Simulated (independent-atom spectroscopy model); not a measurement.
Line intensities are computed for a thin foil, without absorption or detector efficiency. Only a fixed set of main lines is modelled (Kα, Kβ; from Sc Lℓ, Lη, Lα, Lβ1-4,6,15, Lγ1-3; from Gd Mα and Mβ, which are rough), and Siegbahn partners within 80 eV are merged at their weighted mean. Lines under 0.5 % are left out. Conditions: 200 keV beam, spectrum up to 20 keV.

Problem. Which composition gives this spectrum?

| energy (keV) | relative intensity |
| --- | --- |
| 0.556 | 2.5 |
| 0.568 | 0.73 |
| 0.637 | 18.6 |
| 0.648 | 5.8 |
| 0.677 | 100.0 |
| 0.720 | 1.1 |
| 1.482 | 1.2 |
| 1.694 | 30.1 |
| 1.752 | 12.9 |
| 1.823 | 1.8 |
| 3.313 | 28.5 |
| 3.590 | 3.3 |
| 5.895 | 29.5 |
| 6.490 | 4.0 |
| 13.375 | 18.6 |
| 14.958 | 2.9 |

In this model the signal per atom, relative to the largest, is 0.980 for the peak at 5.895, 0.553 for the peak at 0.677, 1.00 for the peak at 1.694, 0.946 for the peak at 3.313.

A. K₃RbMn₂F₁₂
B. K₂RbMn₂F₇
C. KRb₂MnF₆
D. KRbMnF₆

Solution. D. Assignments: 0.556 Mn Lℓ, 0.568 Mn Lη, 0.637 Mn Lα1,2, 0.648 Mn Lβ1, 0.677 F Kα1,2, 0.720 Mn Lβ3,4, 1.482 Rb Lℓ, 1.694 Rb Lα1,2, 1.752 Rb Lβ1, 1.823 Rb Lβ3,4, 3.313 K Kα1,2, 3.590 K Kβ1,3, 5.895 Mn Kα1,2, 6.490 Mn Kβ1,3, 13.375 Rb Kα1,2, 14.958 Rb Kβ1,3. Intensity over signal per atom gives Mn 29.5/0.980 ≈ 30, F 100.0/0.553 ≈ 180, Rb 30.1/1.00 ≈ 30, K 28.5/0.946 ≈ 30, in the ratio 1 : 6 : 1 : 1.
